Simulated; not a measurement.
In DFT-PBE with PAW potentials, Li$_{2}$CN$_{2}$ in the tetragonal phase (I4/mmm; N on 4e, C on 2a, Li on 4d) relaxes to a = 3.705 Å, c = 8.719 Å. C has 2 nearest neighbours from 1.24 Å (linear). Its formation energy from the elements is -0.67 eV/atom, with no fitted shifts.

It is gapped at this level: 3.75 eV (direct). The valence maximum lies at M and the conduction minimum at M. The electron mass is 0.57, 0.57, 2.4 mₑ (principal values).

The bulk modulus is 45.6 GPa.

The workflow started from an entry of the Crystallography Open Database (COD). Its standing as an ambient phase is unchecked. The cell was relaxed with PBE under the symmetry of its start; its stability against distortions is not shown here. The references are the lowest solids computed at this level, not always the standard phases (solids in place of the gases).

Potentials: the later of the program's two PAW sets.
